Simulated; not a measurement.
Consider the following.

Sn:
```yaml
crystal:
  lattice:
    - [3.28905, 0.00000, 0.00000]
    - [-1.64452, 2.84840, 0.00000]
    - [0.00000, 0.00000, 5.60139]
  atoms:
    - { symbol: Sn, position: [0.33333, 0.66667, 0.75000] }
    - { symbol: Sn, position: [0.66667, 0.33333, 0.25000] }
```

This is the PBEsol-relaxed structure.

Task: All from the unnamed program at the PBEsol level (PAW), unless another level is named. Estimate the bulk modulus (Birch–Murnaghan fit).

Result: 55.9 GPa.

Task: And the highest zone-centre frequency?

Result: 92 cm^-1.

Space group P6_3/mmc (hcp (Mg type)). The start of the workflow was typed in or built on a structure type; neither database checked (COD, Materials Project) lists it. It is not the phase usual at ambient conditions (space group No. 141). The PBEsol relaxation kept the symmetry of its start; of distortions, only those at the zone centre were tested. As this level gives no gap, phonon frequencies hold no LO–TO term and depend on the k-mesh and smearing (Fermi–Dirac, 0.1 eV here). On the denser mesh and wider smearing of the elastic run this cell carries a stress of 0.8 GPa. Spin–orbit coupling is left out wherever it is not named.

Potentials: the earlier of the program's two PAW sets. The files were generated under PBE; for other functionals the program regenerates the frozen cores, and for LDA and PBEsol the local potential too.
